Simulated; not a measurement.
A starting guess for Sc:

```xyz
2
Lattice="3.3100 0.0000 0.0000 -1.6550 2.8665 0.0000 0.0000 0.0000 5.2761" Properties=species:S:1:pos:R:3 pbc="T T T"
Sc     0.0000     1.9110     3.9571
Sc     1.6550     0.9555     1.3190
```

**Question.** What pressure does PBE+D3(BJ) (plane waves, PAW) find here?

**Answer.** -3.3 GPa.

**Question.** Cell and atoms are relaxed under the start's symmetry. What changes?

**Answer.** The volume shrinks by 6.3 % and the energy changes by -20 meV/atom; space group P6_3/mmc. Structure at the end of this first relaxation, on a coarse k-mesh:
```xyz
2
Lattice="3.2667 0.0000 0.0000 -1.6334 2.8291 0.0000 0.0000 0.0000 5.0748" Properties=species:S:1:pos:R:3 pbc="T T T"
Sc     0.0000     1.8860     3.8061
Sc     1.6334     0.9430     1.2687
```

Symmetry was held in the PBE+D3(BJ) relaxation. The run is not spin-polarised. The pairwise dispersion correction was not fitted to metals.

Potentials: the later of the program's two PAW sets.
